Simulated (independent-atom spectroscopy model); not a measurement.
## X-ray fluorescence of ErBRh₃

Material: ErBRh₃, density 11.277 g/cm³ (from a cell in the Crystallography Open Database). Calculated with the Sherman equation for a thick sample under monochromatic light: primary fluorescence only, ideal detector. Only a fixed set of main lines is modelled (Kα, Kβ; from Sc Lℓ, Lη, Lα, Lβ1-4,6,15, Lγ1-3; from Gd Mα and Mβ, which are rough), and Siegbahn partners within 80 eV are merged at their weighted mean. Lines under 1 keV or 0.3 % are left out.

Conditions: 22.163 keV photons, incidence 45°, take-off 45° from the surface.

| energy (keV) | assignment | relative intensity | depth (μm) |
| --- | --- | --- | --- |
| 1.405 | Er Mα1,2 | 1.5 | 0.27 |
| 1.449 | Er Mβ | 0.41 | 0.20 |
| 2.696 | Rh Lα1,2 | 4.4 | 0.59 |
| 2.834 | Rh Lβ1 | 1.7 | 0.66 |
| 2.906 | Rh Lβ3,4 | 1.2 | 0.70 |
| 3.001 | Rh Lβ2,15 | 0.38 | 0.76 |
| 6.151 | Er Lℓ | 3.2 | 1.8 |
| 6.944 | Er Lα1,2 | 100.0 | 2.4 |
| 7.058 | Er Lη | 1.8 | 2.5 |
| 7.745 | Er Lβ4 | 18.8 | 3.1 |
| 7.811 | Er Lβ1 | 84.4 | 3.1 |
| 7.909 | Er Lβ6 | 1.4 | 3.2 |
| 7.939 | Er Lβ3 | 27.1 | 3.3 |
| 8.189 | Er Lβ2,15 | 25.0 | 3.5 |
| 9.088 | Er Lγ1 | 15.3 | 3.2 |
| 9.412 | Er Lγ2,3 | 10.7 | 3.0 |

The depth is the 1/e sampling depth of each line in this geometry.

No peak is listed for B: its lines are not excited, lie outside the range or fall under the cut.
